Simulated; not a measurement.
TaN in space group P-6m2 (No. 187; Ta on 1b, N on 1e), a = b = 2.907 Å, c = 2.852 Å, α = β = 90.00°, γ = 120.00°.

Relaxed with LDA.

### Question
Decompose the optical modes at the zone centre into irreducible representations, and say which are infrared and Raman allowed.

### Answer
Point group -6m2: Γ_opt = A2'' + E'. Infrared: A2'', E'. Raman: E'.

### Question
Assign frequencies (DFPT, LDA (plane waves, PAW)).

### Answer
E' 542, A2'' 569 cm⁻¹.

The workflow started from a Materials Project entry (that database holds measured and hypothetical structures alike); the Crystallography Open Database files this formula in space group No. 187, but the cells were not matched. It is not the phase usual at ambient conditions (space group No. 189). The cell was relaxed with LDA under the symmetry of its start; whether a distortion lowers the energy is not shown. The run is not spin-polarised. A small band overlap can be real or an error of a semilocal functional. As this level gives no gap, phonon frequencies hold no LO–TO term and depend on the k-mesh and smearing (Fermi–Dirac, 0.1 eV here). Spin–orbit coupling is left out wherever it is not named.

Potentials: the earlier of the program's two PAW sets. The files were generated under PBE; for other functionals the program regenerates the frozen cores, and for LDA and PBEsol the local potential too.
